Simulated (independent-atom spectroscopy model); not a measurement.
## PrMgNi₄: X-ray fluorescence

Material: PrMgNi₄, density 7.587 g/cm³ (from a DFT-relaxed cell). Simulated primary fluorescence of a thick homogeneous sample (Sherman equation, xraylib cascade cross sections); no secondary enhancement or detector response. Only a fixed set of main lines is modelled (Kα, Kβ; from Sc Lℓ, Lη, Lα, Lβ1-4,6,15, Lγ1-3; from Gd Mα and Mβ, which are rough), and Siegbahn partners within 80 eV are merged at their weighted mean. Lines under 1 keV or 0.3 % are left out.

Conditions: 12 keV photons, incidence 45°, take-off 45° from the surface.

```
energy (keV)  assignment  relative intensity  depth (μm)
       5.031    Pr Lα1,2                 8.3         2.7
       5.489      Pr Lβ1                 5.4         3.2
       5.497      Pr Lβ4                0.84         3.2
       5.593      Pr Lβ3                 1.3         3.2
       5.851   Pr Lβ2,15                 1.7         3.5
       6.327      Pr Lγ1                0.78         2.7
       6.610    Pr Lγ2,3                0.39         2.5
       7.472    Ni Kα1,2               100.0         2.8
       8.265    Ni Kβ1,3                15.8         3.3
```

The depth is the 1/e sampling depth of each line in this geometry.

Q: How do the shares of the listed intensity compare with the atomic fractions?

A: Ni: 86.0 % of the intensity, 66.7 % of the atoms; Pr: 14.0 % of the intensity, 16.7 % of the atoms. Excitation, fluorescence yield and absorption in the matrix differ from line to line. No peak is listed for Mg (not excited, outside the range or under the cut).
